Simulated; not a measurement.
Here is the system:

FeGe:
```yaml
crystal:
  lattice:
    - [4.07515, 0.00000, 0.00000]
    - [0.00000, 4.07515, 0.00000]
    - [0.00000, 0.00000, 3.02887]
  atoms:
    - { symbol: Fe, position: [0.00000, 0.00000, 0.00000], spin: 1.9 }
    - { symbol: Ge, position: [0.50000, 0.00000, 0.50000] }
    - { symbol: Fe, position: [0.50000, 0.50000, 0.00000], spin: -1.9 }
    - { symbol: Ge, position: [0.00000, 0.50000, 0.50000] }
```

This is the r²SCAN-relaxed structure.

Q: All from the unnamed program at the r²SCAN level (PAW), unless another level is named. Estimate the electronic character.

A: metallic (no gap).

Q: Predict the density of states at the Fermi level.

A: 0.33 states/eV per atom (mean over ±0.08 eV).

Q: Next, the formation energy from the elements (no fitted shifts)?

A: 0.27 eV/atom.

Space group P4/mmm (nearly CsCl type). The cell is a constructed one: a structure type filled with these elements; neither database checked (COD, Materials Project) lists it. COD files the formula under space group No. 198, so this cell is another polymorph or a model. Its standing as an ambient phase is unchecked. The cell lies within 0.15 Å of space group Pm-3m (CsCl type), so the lower symmetry may be a remainder of the relaxation or due to the spin order. Symmetry was held in the r²SCAN relaxation, as lowered by the spin order; whether a distortion lowers the energy is not shown. Magnetic state: antiferromagnetic, chosen from 4 collinear starts compared on coarse meshes (ties went to the first, and starts can fall back to one state), not a proven ground state. Other orbital occupations within this spin state were not tried. The references are the lowest solids computed at this level, not always the standard phases. Scalar-relativistic: spin–orbit coupling is off unless named, which matters more the heavier the elements.

Potentials: the later of the program's two PAW sets.
